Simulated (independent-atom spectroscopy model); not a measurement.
**Microprobe k-ratios of Fe₃Pb₄BrO₈**

Material: Fe₃Pb₄BrO₈, density 8.029 g/cm³ (from a DFT-relaxed cell). k-ratios are calculated against notional pure-element standards by Monte Carlo with 8000 tracks; absorption is included, secondary fluorescence is not, and H to Be give no line. Absorption of lines under 1 keV comes from tables that are poor there, so their k-ratios are uncertain by tens of per cent; lines near an edge of the matrix are ill-defined too.

Input settings:

```yaml
task: "epma"
elements: ["Fe", "Pb", "Br", "O"]
counts: [3, 4, 1, 8]
density: 8.029   # g/cm^3
beam_energy: 20.0   # keV
take_off_angle: 40   # deg
```

Beam 20 keV at normal incidence, take-off angle 40°.

| line | mass share (%) | k-ratio | k / mass fraction | escaping fraction | mean depth (nm) |
| --- | --- | --- | --- | --- | --- |
| Fe Kα | 13.9 | 0.146 | 1.05 | 0.90 | 300 |
| Pb Mα | 68.8 | 0.607 | 0.88 | 0.68 | 350 |
| Br Lα | 6.6 | 0.0442 | 0.67 | 0.42 | 370 |
| O Kα | 10.6 | 0.0328 | 0.31 | 0.12 | 390 |

Run: 0.79 s of CPU time on 1 thread of Intel(R) Xeon(R) Processor @ 2.60GHz (shared host), peak memory 0.87 GiB. The time includes the standards where they had not yet been cached.
